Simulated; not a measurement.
A: YAlGe (space group Cmcm), a = 4.0264 Å, b = 10.3199 Å, c = 5.7223 Å, α = β = γ = 90.00°
B: YTe (space group P-6m2), a = b = 4.0449 Å, c = 3.9988 Å, α = β = 90.00°, γ = 120.00°
C: CoSn (CoSn type, space group P6/mmm), a = b = 5.2178 Å, c = 4.1725 Å, α = β = 90.00°, γ = 120.00°
D: VO2 (rutile), a = b = 4.5362 Å, c = 2.8023 Å, α = β = γ = 90.00°
E: Tl(CuS)2 (space group I4/mmm), a = b = 3.6985 Å, c = 13.3763 Å, α = β = γ = 90.00°

Scan: energy against volume (even scaling of the relaxed cell, symmetry kept). One method and one kind of scan serve all of them; meshes and ranges differ. All were relaxed with their symmetry unable to fall. CoSn is run without spin polarisation. Relaxed VO2 ends ferromagnetic. Spin-orbit coupling is left out. This is a high-temperature form of VO2. This structure of YTe comes from the Materials Project and wasn't matched to a measured cell, so whether it has been observed is unchecked; the measured ambient cells at hand have space group No. 225. Tl(CuS)2 is run without spin polarisation. VO2 is run spin-polarised and with no Hubbard U. YAlGe is run without spin polarisation. YTe is run without spin polarisation. The magnetic order is the one the run started from; other orders were not tried. (This holds for the magnetic or f-shell members.)

### Question
Rank these by bulk modulus at fixed cell shape (fitted) (lowest first), as PBEsol (plane waves to 420 eV, PAW, scalar-relativistic) gives it.

### Answer
E (51.1 GPa), B (67.3 GPa), A (87.7 GPa), C (146 GPa), D (246 GPa)

(Under strain, the slope of the energy per volume gives the stress and its curvature an elastic modulus.)
